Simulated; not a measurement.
A starting guess for GaRu3C:

```yaml
crystal:
  lattice:
    - [4.03240, 0.00000, 0.00000]
    - [0.00000, 4.03240, 0.00000]
    - [0.00000, 0.00000, 4.03240]
  atoms:
    - { symbol: Ga, position: [0.00000, 0.00000, 0.00000] }
    - { symbol: Ru, position: [0.00000, 0.50000, 0.50000] }
    - { symbol: Ru, position: [0.50000, 0.00000, 0.50000] }
    - { symbol: Ru, position: [0.50000, 0.50000, 0.00000] }
    - { symbol: C, position: [0.50000, 0.50000, 0.50000] }
```

Task: What pressure does plane-wave PAW r²SCAN find here?

Result: -6.7 GPa.

Task: Cell and atoms are relaxed under the start's symmetry. What changes?

Result: The volume shrinks by 2.6 % and the energy changes by -7 meV/atom; space group Pm-3m. Structure at the end of this first relaxation, on a coarse k-mesh:
```yaml
crystal:
  lattice:
    - [3.99674, 0.00000, 0.00000]
    - [0.00000, 3.99674, 0.00000]
    - [0.00000, 0.00000, 3.99674]
  atoms:
    - { symbol: Ga, position: [0.00000, 0.00000, 0.00000] }
    - { symbol: Ru, position: [0.00000, 0.50000, 0.50000] }
    - { symbol: Ru, position: [0.50000, 0.00000, 0.50000] }
    - { symbol: Ru, position: [0.50000, 0.50000, 0.00000] }
    - { symbol: C, position: [0.50000, 0.50000, 0.50000] }
```

The start of the workflow was typed in or built on a structure type; neither database checked (COD, Materials Project) lists it. Whether it is the stable phase at ambient conditions was not checked. Symmetry was held in the r²SCAN relaxation; whether a distortion lowers the energy is not shown. The run is not spin-polarised.

Potentials: the earlier of the program's two PAW sets. The files were generated under PBE; for other functionals the program regenerates the frozen cores, and for LDA and PBEsol the local potential too.
